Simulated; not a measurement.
Ag$_{2}$O in space group Pn-3m (No. 224; Ag on 4c, O on 2a), a = b = c = 4.757 Å, α = β = γ = 90.00°.

Relaxed with r²SCAN.

Decompose the optical modes at the zone centre into irreducible representations, and say which are infrared and Raman allowed.

Point group m-3m: Γ_opt = A2u + Eu + 2T1u + T2g + T2u. Infrared: T1u. Raman: T2g.

Assign frequencies (DFPT, the unnamed program at the r²SCAN level (PAW); without the LO–TO term).

T2u 45, Eu 64, T1u 94, A2u 255, T2g 436, T1u 549 cm⁻¹.

The r²SCAN relaxation kept the symmetry of its start; of distortions, only those at the zone centre were tested. The run is not spin-polarised.

Potentials: the later of the program's two PAW sets.
